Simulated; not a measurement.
FeBiO3:
```yaml
crystal:
  lattice:
    - [-2.60487, 2.60487, 4.73139]
    - [2.60487, -2.60487, 4.73139]
    - [2.60487, 2.60487, -4.73139]
  atoms:
    - { symbol: Bi, position: [0.57799, 0.07799, 0.50000] }
    - { symbol: Fe, position: [0.29471, 0.29471, 0.00000] }
    - { symbol: O, position: [0.47561, 0.47561, 0.50000] }
    - { symbol: O, position: [0.97561, 0.47561, 0.00000] }
    - { symbol: O, position: [0.98928, 0.98928, 0.00000] }
    - { symbol: Bi, position: [0.07799, 0.57799, 0.50000] }
    - { symbol: Fe, position: [0.79471, 0.79471, 0.00000] }
    - { symbol: O, position: [0.97561, 0.97561, 0.50000] }
    - { symbol: O, position: [0.47561, 0.97561, 0.00000] }
    - { symbol: O, position: [0.48928, 0.48928, 0.00000] }
```
The run is spin-polarised; directions of the spins, atom by atom: 0 ↑ 0 0 ↓ 0 ↓ 0 0 ↑.

Relaxed with PBEsol. Special points in fractions of this cell's reciprocal vectors: Γ (0.000, 0.000, 0.000); X (0.000, 0.000, 0.500); P (0.250, 0.250, 0.250); N (0.000, 0.500, 0.000); M (0.500, 0.500, -0.500); S (0.326, 0.674, -0.326); S0 (-0.326, 0.326, 0.326); R (-0.152, 0.152, 0.500); G (0.500, 0.500, -0.152).

Problem. List the band energies nearest the valence-band maximum at these points for PBEsol (plane waves, PAW).

Solution. In eV from the valence-band maximum; about four levels below and three above (degenerate sets whole), none deeper than 8.9 eV; points with the same levels are listed once.

| k | below | above |
|---|---|---|
| Γ ↑ | -1.56 -1.56 -0.27 0.00 | 0.80 1.35 1.35 |
| X ↑ | -1.30 -0.90 -0.70 -0.32 | 0.91 1.43 1.46 |
| P ↑ | -1.26 -0.80 -0.80 -0.32 | 0.91 1.43 1.51 1.51 |
| N ↑ | -1.58 -1.09 -0.57 -0.50 | 0.69 1.30 1.67 |
| M ↑ | -1.46 -1.46 -1.32 0.00 | 0.41 0.70 1.38 1.38 |
| S ↑ | -1.51 -1.36 -0.95 -0.34 | 0.60 1.33 1.58 |
| R ↑ | -1.47 -1.27 -0.72 -0.40 | 0.86 1.37 1.45 |

Space group P4mm. The start of the workflow was typed in or built on a structure type; the Crystallography Open Database copy checked does not list it. It is not the phase usual at ambient conditions (space group No. 161). The PBEsol relaxation kept the symmetry of its start, as lowered by the spin order; whether a distortion lowers the energy is not shown. The final state is antiferromagnetic, chosen from 5 collinear starts compared on coarse meshes (ties went to the first, and starts can fall back to one state), not a proven ground state. No Hubbard U is applied. Point labels and valley counts follow the cell and symmetry of the run, lower than the named group. Scalar-relativistic: spin–orbit coupling is off unless named, which matters more the heavier the elements.

Potentials: the earlier of the program's two PAW sets. The files were generated under PBE; for other functionals the program regenerates the frozen cores, and for LDA and PBEsol the local potential too.
